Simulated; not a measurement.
## Computed properties of NbN

NbN in space group P-6m2 (No. 187; Nb on 1f, N on 1c), a = b = 2.9613 Å, c = 2.8824 Å, α = β = 90.00°, γ = 120.00°.

Space group P-6m2 (No. 187); conventional cell a = 2.961 Å, b = 2.961 Å, c = 2.882 Å, α = 90.00°, β = 90.00°, γ = 120.00°.

Method: PBE (plane waves, PAW). The cell and atoms are relaxed at this level. Other levels are named where they apply.

### Cell and energy

* **Volume per atom**: 10.94 Å³
* **Density**: 8.11 g/cm³
* **Formation energy from the elements (no fitted shifts)**: -109 kJ/mol of atoms

### Electronic structure

* **Electronic character**: metallic (no gap)
* **Density of states at the Fermi level**: 0.10 states/eV per atom (mean over ±0.08 eV)

The workflow started from a Materials Project entry (that database holds measured and hypothetical structures alike); the Crystallography Open Database files this formula in space group No. 187, but the cells were not matched. It is not the phase usual at ambient conditions (space group No. 225). Symmetry was held in the PBE relaxation; its stability against distortions is not shown here. The run is not spin-polarised. The references are the lowest solids computed at this level, not always the standard phases (solids in place of the gases). Spin–orbit coupling is left out wherever it is not named.

Potentials: the later of the program's two PAW sets.
